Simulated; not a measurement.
**CmMnSi in the BaPtSb-type structure**

Method: PBEsol, scalar-relativistic; collinear spin; PAW, 420 eV, Γ-centred 8×8×8 mesh, 0.05 eV Gaussian smearing. The datasets are the program's generated set soft_2.

```cif
data_structure
_symmetry_space_group_name_H-M 'P-6m2'
_symmetry_Int_Tables_number 187
_cell_length_a 4.2267
_cell_length_b 4.2267
_cell_length_c 3.5599
_cell_angle_alpha 90.000
_cell_angle_beta 90.000
_cell_angle_gamma 120.000
_cell_volume 55.08
loop_
_atom_site_label
_atom_site_type_symbol
_atom_site_symmetry_multiplicity
_atom_site_Wyckoff_symbol
_atom_site_fract_x
_atom_site_fract_y
_atom_site_fract_z
_atom_site_occupancy
Cm1 Cm 1 a 0.00000 0.00000 0.00000 1
Mn1 Mn 1 f 0.66667 0.33333 0.50000 1
Si1 Si 1 d 0.33333 0.66667 0.50000 1
```

This is a trial structure made by placing the elements on a prototype's sites, so it needn't be the stable form.

Magnetic state: ferrimagnetic, site spin moments Cm 6.55; Mn -2.87 μB.

Task: Which orbitals carry the states at the Fermi level, and how many states are there?

Result: Within 0.1 eV of it: Mn 3d 64 %, Cm 6d 15 %, Si 3p 9 % (shares among the projected shells). The Fermi level sits on a steep edge: the density of states is 2.1, 4.2 and 5.1 states/eV per cell at −0.1, 0 and +0.1 eV.

Density of states (tetrahedra, averaged over 0.3 eV; states/eV per cell of 3 atoms; energy in eV from the Fermi level; projections on Löwdin-orthogonalised atomic orbitals, summed over sites):

```
    E  total  Cm 5f up  Cm 5f down  Mn 3d down  Mn 3d up  Si 3p  Cm 6d up  Cm 6d down
-5.20    0.0       0.0         0.0         0.0       0.0    0.0       0.0         0.0
-4.90    0.4       0.0         0.0         0.0       0.0    0.2       0.0         0.0
-4.60    1.1       0.0         0.0         0.1       0.0    0.4       0.1         0.1
-4.30    1.7       0.0         0.0         0.2       0.0    0.6       0.1         0.2
-4.00    2.5       0.1         0.0         0.4       0.1    0.9       0.3         0.2
-3.70    1.3       0.1         0.0         0.4       0.1    0.4       0.1         0.1
-3.40    2.0       0.2         0.0         0.7       0.1    0.6       0.1         0.2
-3.10    4.5       1.3         0.0         1.1       0.2    1.1       0.3         0.2
-2.80    6.0       2.8         0.0         1.7       0.1    0.7       0.2         0.2
-2.50   18.4      14.6         0.0         2.5       0.3    0.3       0.3         0.2
-2.20    6.5       2.0         0.1         3.3       0.2    0.3       0.3         0.2
-1.90    4.2       0.9         0.0         1.3       0.4    0.5       0.5         0.2
-1.60    2.8       0.4         0.0         0.6       0.3    0.6       0.4         0.2
-1.30    2.5       0.1         0.1         0.9       0.2    0.6       0.1         0.2
-1.00    2.6       0.1         0.1         0.5       0.5    0.6       0.4         0.2
-0.70    3.0       0.1         0.2         0.4       0.6    0.6       0.6         0.2
-0.40    1.9       0.0         0.2         0.3       0.4    0.4       0.3         0.2
-0.10    2.6       0.1         0.2         0.2       1.3    0.3       0.2         0.2
 0.20    4.0       0.1         0.3         0.1       2.3    0.3       0.4         0.3
 0.50    3.5       0.1         0.7         0.1       1.6    0.2       0.3         0.3
 0.80    3.4       0.0         1.3         0.1       1.0    0.2       0.3         0.2
 1.10   10.2       0.0         7.5         0.3       1.2    0.2       0.4         0.3
 1.40   12.1       0.0         8.8         0.3       1.5    0.4       0.4         0.4
 1.70    4.0       0.0         2.1         0.1       0.6    0.3       0.3         0.5
 2.00    2.2       0.0         0.5         0.1       0.5    0.3       0.4         0.3
 2.30    1.9       0.0         0.3         0.1       0.4    0.2       0.4         0.3
 2.60    1.0       0.0         0.2         0.0       0.2    0.1       0.2         0.2
 2.90    0.3       0.0         0.0         0.0       0.1    0.0       0.1         0.1
 3.20    0.5       0.0         0.0         0.0       0.1    0.1       0.2         0.1
 3.50    1.4       0.0         0.0         0.0       0.3    0.1       0.5         0.3
 3.80    2.1       0.0         0.0         0.0       0.3    0.2       0.9         0.4
 4.10    2.5       0.0         0.1         0.0       0.2    0.3       1.0         0.5
 4.40    2.4       0.0         0.1         0.1       0.2    0.3       0.6         0.6
 4.70    2.8       0.0         0.1         0.1       0.2    0.3       0.4         0.8
 5.00    2.3       0.0         0.1         0.0       0.2    0.3       0.4         0.6
```

Without a U the 5f levels of Cm lie too near the Fermi level, so their share of the states there, and what hangs on it, is overstated. No spin–orbit coupling, a notable omission for heavy elements. The run wasn't fully tested for a lower electronic state. Site moments are of spin, integrated over atomic spheres. The antiparallel order was set by the start and isn't a prediction.

The run behind this (3 atoms in its input, 2 SCF iterations) needed 25 s on 4 threads of Arm Neoverse V2. The command was `dft run input.yaml --threads 4 --pin off --max-ram 4096MiB --backend cpu --events-out ev --progress --plain --runs-dir out`. The host was shared with other jobs. The program was a development build.
